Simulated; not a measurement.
**Computed properties of Ge$_{2}$Sb$_{2}$Te$_{5}$**

Ge₂Sb₂Te₅:
```xyz
9
Lattice="6.8838 3.0317 0.0000 -6.8838 3.0317 0.0000 -6.8249 0.0000 6.8918" Properties=species:S:1:pos:R:3 pbc="T T T"
Ge    -0.0174     3.0317     0.2517
Ge     4.4345     3.0317     1.3731
Sb    -5.4470     3.0317     2.9756
Sb    -1.5279     3.0317     4.1359
Te    -8.2412     3.0317     4.0049
Te    -4.1360     3.0317     5.4772
Te    -0.0148     3.0317     6.8146
Te    -2.6874     3.0317     1.3003
Te     1.3621     3.0317     2.6111
```

Space group Cm (No. 8); conventional cell a = 13.7676 Å, b = 6.0634 Å, c = 9.6993 Å, α = γ = 90.00°, β = 134.72°.

Method: DFT-r²SCAN with PAW potentials. The cell and atoms are relaxed at this level. Other levels are named where they apply.

### Cell and energy

```yaml
volume_per_atom: 31.96 Å³
density: 5.93 g/cm³
Formation energy from the elements (no fitted shifts): -39 meV/atom
```

### Electronic structure

```yaml
band_gap: 0.06 eV (indirect)
valence_band_maximum: off the standard path, at k = (-0.139, -0.470, -0.436) in fractions of the reciprocal vectors
conduction_band_minimum: on the Γ–C line, 80 % of the way from Γ (k = 0.275, 0.276, 0.001 in fractions of the reciprocal vectors) (2 equivalent valleys)
smallest_direct_gap_on_the_standard_path: 0.24 eV
electron_effective_mass: 0.034, 0.55, 2.5 mₑ (principal values)
hole_effective_mass: 0.036, 0.096, 0.70 mₑ (principal values)
Gap with spin–orbit coupling: at most about 0.15 eV (sampled on the mesh and path only, so it can miss band edges elsewhere; not comparable with the 0.06 eV above, whose valence band maximum lies off the path)
```

### Charges

```yaml
bader_charges: Ge +0.41 to +0.42, Sb +0.58 to +0.59, Te -0.42 to -0.36 e
```

The first step of the workflow began from a Materials Project structure, measured or hypothetical; the Crystallography Open Database copy checked does not list it. It is not the phase usual at ambient conditions (space group No. 164). The r²SCAN relaxation kept the symmetry of its start; whether a distortion lowers the energy is not shown. The references are the lowest solids computed at this level, not always the standard phases. Scalar-relativistic: spin–orbit coupling is off unless named, which matters more the heavier the elements.

Potentials: the later of the program's two PAW sets.
